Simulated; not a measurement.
# Computed properties of Si3N4

Si3N4:
```cif
data_N16Si12
_chemical_formula_sum 'N16 Si12'
_space_group_name_H-M_alt 'I-43d'
_space_group_IT_number 220
_space_group_name_Hall 'I -4bd 2c 3'
_cell_length_a 6.45467
_cell_length_b 6.45467
_cell_length_c 6.45467
_cell_angle_alpha 90.000
_cell_angle_beta 90.000
_cell_angle_gamma 90.000
loop_
_atom_site_label
_atom_site_type_symbol
_atom_site_symmetry_multiplicity
_atom_site_Wyckoff_symbol
_atom_site_fract_x
_atom_site_fract_y
_atom_site_fract_z
_atom_site_occupancy
N1 N 16 c 0.03075 0.03075 0.03075 1
Si1 Si 12 b 0.12500 0.50000 0.25000 1
```
(The calculation used a cell of 14 atoms; values per cell refer to that cell.)

Space group I-43d (No. 220); conventional cell a = b = c = 6.455 Å, α = β = γ = 90.00°.

Method: plane-wave PAW PBEsol. Geometry: relaxed at this level of theory. Other levels are named where they apply.

### Cell and energy

Volume per atom: 9.60 Å³
Density: 3.46 g/cm³
Formation energy from the elements (no fitted shifts): -1.13 eV/atom

### Electronic structure

Band gap: 3.95 eV (indirect)
Valence-band maximum: on the P–H line, 34 % of the way from P
Conduction-band minimum: on the Γ–H line, 45 % of the way from Γ (6 equivalent valleys)
Smallest direct gap on the standard path: 4.13 eV
Electron effective mass: 0.53, 0.53, 0.77 mₑ (principal values)
Hole effective mass: 0.48, 11, 11 mₑ (principal values)
HSE06 gap on the PBEsol cell: 5.49 eV

### Mechanics

Bulk modulus (Birch–Murnaghan fit): 259 GPa
Pressure derivative B′: 3.4
Elastic constants (relaxed ions, GPa): C11 = 374, C12 = 204, C44 = 209
Mechanical stability: stable (all eigenvalues of C positive)
Hill bulk and shear moduli: 261 and 146 GPa
Young's modulus: 368 GPa
Poisson's ratio: 0.26
Debye temperature from the elastic constants: 1010 K

### Dielectric response

- Electronic dielectric constant ε∞ (DFPT) = 4.75
- Static dielectric constant ε0 (ions relaxed, cell fixed) = 9.59
- Born charges (a third of the trace) = N -2.57, Si +3.42 e
- Largest static χ(2) component = 6.4 pm/V

### Phonons

Highest zone-centre frequency (without LO–TO term): 114.1 meV
Zone-centre stability: no imaginary mode at Γ
Dynamical stability on the path: stable (no imaginary branch)
Zero-point energy: 112.0 meV/atom
Vibrational entropy at 300 K: 8.8 J/(K·mol of atoms)

The workflow started from an entry of the Crystallography Open Database (COD), which files this formula under 4 space groups. It is not the phase usual at ambient conditions (space group No. 176). The PBEsol relaxation kept the symmetry of its start. The references are the lowest solids computed at this level, not always the standard phases (solids in place of the gases).

Potentials: the earlier of the program's two PAW sets. The files were generated under PBE; for other functionals the program regenerates the frozen cores, and for LDA and PBEsol the local potential too.
